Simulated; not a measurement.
The relaxed structure here is a generated cell of Zr2Ge: the first start was made by placing the elements on the sites of a structure type, and the end was not matched to a known phase here, so it may be hypothetical.

The end point of a relaxation of Zr$_{2}$Ge. Space group Pn-3m (No. 224), AFLOW prototype A2B_cP6_224_b_a (C3, as in Cu2O). These are r2SCAN (plane waves to 500 eV, PAW, scalar-relativistic) values and carry that method's errors.

```xyz
6
Lattice="5.6796 0.0000 0.0000 0.0000 5.6796 0.0000 0.0000 0.0000 5.6796" Properties=species:S:1:pos:R:3 pbc="T T T"
Zr     4.2597     4.2597     4.2597
Zr     4.2597     1.4199     1.4199
Zr     1.4199     4.2597     1.4199
Zr     1.4199     1.4199     4.2597
Ge     0.0000     0.0000     0.0000
Ge     2.8398     2.8398     2.8398
```

```json
{
  "volume_per_atom": "30.54 Å³",
  "band_gap": "no gap (metallic)",
  "Density of states at the Fermi level": "about 0.67 states/eV/atom (0.05 eV Fermi–Dirac broadening, 8×8×8 k-mesh)",
  "shortest_distances": "Ge–Zr 2.46 Å",
  "k-mesh": "8×8×8"
}
```

No spin polarisation in the result.

The run could not lose the symmetry of its start, so the end can be a saddle point.

All atoms sit on sites fixed by symmetry, so only the cell could relax.
